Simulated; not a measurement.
## How far is this Ga₃SbN₂ from the hull?

All numbers below come from DFT PBE, scalar-relativistic, plane waves, PAW. All cells share a 420 eV cutoff and Γ-centred k meshes spaced at most about 0.3 Å⁻¹ (about 0.25 or finer for metals, 2π included). No spin polarisation.

Energies over the elements count from the elements' standard structures at the same level (N₂ as a molecule), with no fitted energy shifts.

These are static total energies at zero pressure. Spin–orbit coupling, which can matter for Sb, is left out.

The competitors are the elements and 5 reference phases of this chemical system (from databases or known types: Ga2SbN, Ga3Sb, GaN, GaSb, GaSb3), relaxed at the same level; other known phases may be missing.

The candidate was reached from: random cell.

```cif
data_structure
_symmetry_space_group_name_H-M 'P 1'
_symmetry_Int_Tables_number 1
_cell_length_a 5.9161
_cell_length_b 5.9161
_cell_length_c 3.1876
_cell_angle_alpha 90.000
_cell_angle_beta 90.000
_cell_angle_gamma 120.000
_cell_volume 96.62
loop_
_atom_site_label
_atom_site_type_symbol
_atom_site_fract_x
_atom_site_fract_y
_atom_site_fract_z
_atom_site_occupancy
Ga1 Ga 0.50000 0.00000 0.30213 1
Ga2 Ga 0.00000 0.50000 0.30213 1
Ga3 Ga 0.50000 0.50000 0.30213 1
Sb1 Sb 0.00000 0.00000 0.51458 1
N1 N 0.33333 0.66667 0.99997 1
N2 N 0.66667 0.33333 0.99997 1
```

Task: Where does it stand against these competitors?

Result: Not stable. Its formation energy is 0.344 eV/atom. The lowest competing mixture at this composition is this:

| phase | space group | source | share of atoms | ΔE_f (eV/atom) |
| --- | --- | --- | --- | --- |
| GaN | P6_3mc (No. 186) | Materials Project | 0.6667 | -0.443 |
| GaSb | F-43m (No. 216) | COD | 0.3333 | -0.166 |

The mixture lies at -0.351 eV/atom, and the candidate lies 0.69 eV/atom above it. The candidate matches no cell in the subsets of the Crystallography Open Database and the Materials Project at hand. A phase this far over the hull is unlikely to be made.
